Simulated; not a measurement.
### Question
CdNi3N (anti-perovskite, Pm-3m) is relaxed with plane-wave PAW PBE. What lattice parameters of the conventional cell result?

### Answer
a = 3.856 Å.

### Question
Is it a metal or does it have a gap at this level?

### Answer
No gap at this level.

The workflow started from a Materials Project entry (that database holds measured and hypothetical structures alike); the Crystallography Open Database files this formula in space group No. 221, but the cells were not matched. Its standing as an ambient phase is unchecked. Symmetry was held in the PBE relaxation; of distortions, only those at the zone centre were tested. The run is not spin-polarised. With an odd number of electrons in the cell and no spin polarisation, the count alone makes it a metal. Scalar-relativistic: spin–orbit coupling is off unless named, which matters more the heavier the elements.

Potentials: the later of the program's two PAW sets.
